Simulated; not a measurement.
Q: Each is relaxed and computed with plane-wave PAW HSE06. Which is the only one with a gap?
(A) SrHfO3, P4mm (Sr on 1b, Hf on 1a, O on 2c, O on 1a)
(B) HfSi, rock salt
(C) Hf3Si, Fm-3m (Si on 4a, Hf on 4b, Hf on 8c)
(D) Hf3Ge, Fm-3m (Ge on 4a, Hf on 4b, Hf on 8c)

A: A, SrHfO3, P4mm (Sr on 1b, Hf on 1a, O on 2c, O on 1a). SrHfO3: gap 5.36 eV (indirect); Hf3Si: metal; Hf3Ge: metal; HfSi: metal. Constructed cells (a structure type filled with these elements, in neither database checked): Hf3Si, Fm-3m (Si on 4a, Hf on 4b, Hf on 8c); Hf3Ge, Fm-3m (Ge on 4a, Hf on 4b, Hf on 8c); HfSi, rock salt. Standing as an ambient phase not checked: SrHfO3, P4mm (Sr on 1b, Hf on 1a, O on 2c, O on 1a). All cells were relaxed under the symmetry of their starts (and spin orders); stability against distortions was not tested throughout. Rows with no word on spin ran without spin polarisation. Spin–orbit coupling is left out wherever it is not named.

Potentials: the later of the program's two PAW sets.
